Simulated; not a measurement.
One crystal and one scan (energy against volume) at two levels, PBEsol (plane waves to 420 eV, PAW, scalar-relativistic) and PBE (plane waves to 420 eV, PAW, scalar-relativistic), each from its own relaxed cell and on its own mesh. The cell shown is that of PBEsol.

hypothetical GaN (CsCl type)

```
GaN
1.0
    2.70307     0.00000     0.00000
    0.00000     2.70307     0.00000
    0.00000     0.00000     2.70307
Ga N
1 1
Direct
  0.00000   0.00000   0.00000
  0.50000   0.50000   0.50000
```

E(V) scan at fixed shape, V₀ the volume above. Symmetry pins the atoms to their sites.

Energies are smeared free energies. GaN was placed on the CsCl prototype; in this space group it isn't among the measured cells at hand, so it is a hypothetical phase, unless it forms under other conditions; the measured ambient cells at hand have space group No. 186 or 216. GaN was relaxed with its symmetry unable to fall. Percentages come from the unrounded values. Both scans cover V/V₀ from 0.840 to 1.160.

Results of PBEsol:

```
Item                                                     Value
-------------------------------------------------------  -----
Lattice constant a (Å)                                   2.703
Pressure at the smallest volume (GPa)                     43.8
Energy cost of the largest compression (meV/atom)          183
Energy cost of the largest expansion (meV/atom)            102
Bulk modulus B₀ (third-order Birch-Murnaghan fit) (GPa)  168.8
Pressure for 5 % compression (fit) (GPa)                   9.7
```

Q: What does PBE give for the same quantities?

A: 
| quantity | PBE | PBEsol − PBE |
|---|---|---|
| Lattice constant a (Å) | 2.742 | -0.039 (-1.4 %) |
| Pressure at the smallest volume (GPa) | 38.3 | +5.5 (+14 %) |
| Energy cost of the largest compression (meV/atom) | 168 | +15 (+9 %) |
| Energy cost of the largest expansion (meV/atom) | 92 | +10 (+10 %) |
| Bulk modulus B₀ (third-order Birch-Murnaghan fit) (GPa) | 147.2 | +21.6 (+15 %) |
| Pressure for 5 % compression (fit) (GPa) | 8.5 | +1.2 (+14 %) |

PBEsol gives the higher value for: pressure at the smallest volume; energy cost of the largest compression; energy cost of the largest expansion; bulk modulus B₀; pressure for 5 % compression. PBEsol gives the lower value for: lattice constant a. Neither level is exact: the differences show how much the result hangs on the functional.

(Under strain, the slope of the energy per volume gives the stress and its curvature an elastic modulus.)
